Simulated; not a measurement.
Monolayer Ti2CClF (Janus MXene-type, P3m1 in the vacuum cell, 5 atoms) under equal strain ε along x and y, atoms relaxed, plane-wave PAW r²SCAN+D4. Strained cells keep size and symmetry, so buckling is not allowed; words on stability below refer to the unstrained layer.

```tsv
ε (%)	tension xx (N/m)
-4	-11.51
-2	?
0	0.00
2	4.82
4	8.91
```

Problem. Fit the shown tensions and predict the withheld one.

Solution. A parabola gives σ = 0.02 + 255.4ε + (-822)ε² N/m, whose slope estimates C11 + C12. At ε = -0.02 that is -5.42 N/m. The run itself gave -5.59 N/m.

The layer was typed in or built on a layer type; whether it exists free-standing was not checked. Symmetry was held in the r²SCAN+D4 relaxation; whether a distortion lowers the energy is not shown. No spin polarisation was allowed.

Potentials: the later of the program's two PAW sets.
